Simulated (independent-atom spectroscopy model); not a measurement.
Calculated: angle-resolved photoelectron peak ratio of a uniform film on a substrate, with effective attenuation lengths from TPP-2M inelastic mean free paths (nominal band gaps) corrected for elastic scattering by the single-scattering albedo, Dirac-Hartree-Slater cross sections, magic-angle geometry in the dipole approximation. Angles are from the surface normal. Film Cr (7.07 g/cm³) on Si (2.33 g/cm³), photon energy 1486.7 eV, peaks Cr 2p3/2 (film) and Si 2s (substrate).

Attenuation lengths: 1.28 nm for the film peak in the film, 1.78 nm for the substrate peak in the film and 2.75 nm in the substrate.

Q: The model is R = R∞·[1 − exp(−d/(L_f cos θ))]/exp(−d/(L_s cos θ)), with L_f and L_s the lengths of the film and substrate peaks in the film, and R∞ = 6.048 the ratio of the two bulk signals. How thick is the film?

```csv
emission angle (°),film/substrate ratio
0,2.94
10,3.00
20,3.16
30,3.46
40,3.98
45,4.37
50,4.89
55,5.60
```

A: d = 0.56 nm. At normal emission 1 − exp(−d/L_f) = 0.355 and exp(−d/L_s) = 0.730, which gives R ≈ 2.94.
